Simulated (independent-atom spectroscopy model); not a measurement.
## ZrH: X-ray fluorescence

Material: ZrH, density 5.887 g/cm³ (from a cell in the Crystallography Open Database). Simulated primary fluorescence of a thick homogeneous sample (Sherman equation, xraylib cascade cross sections); no secondary enhancement or detector response. Only a fixed set of main lines is modelled (Kα, Kβ; from Sc Lℓ, Lη, Lα, Lβ1-4,6,15, Lγ1-3; from Gd Mα and Mβ, which are rough), and Siegbahn partners within 80 eV are merged at their weighted mean. Lines under 1 keV or 0.3 % are left out.

Input settings:

```yaml
task: "xrf"
elements: ["Zr", "H"]
counts: [1, 1]
density: 5.887   # g/cm^3
photon_energy: 8.048   # keV
incidence_angle: 45   # deg
take_off_angle: 45   # deg
```

Conditions: 8.048 keV photons, incidence 45°, take-off 45° from the surface.

| energy (keV) | assignment | relative intensity | depth (μm) |
| --- | --- | --- | --- |
| 1.792 | Zr Lℓ | 2.9 | 1.0 |
| 1.876 | Zr Lη | 1.3 | 1.1 |
| 2.042 | Zr Lα1,2 | 100.0 | 1.3 |
| 2.124 | Zr Lβ1 | 50.2 | 1.5 |
| 2.171 | Zr Lβ6 | 0.71 | 1.5 |
| 2.196 | Zr Lβ3,4 | 13.3 | 1.6 |
| 2.219 | Zr Lβ2,15 | 1.4 | 1.6 |
| 2.503 | Zr Lγ2,3 | 0.59 | 0.47 |

The depth is the 1/e sampling depth of each line in this geometry.

No peak is listed for H: its lines are not excited, lie outside the range or fall under the cut.
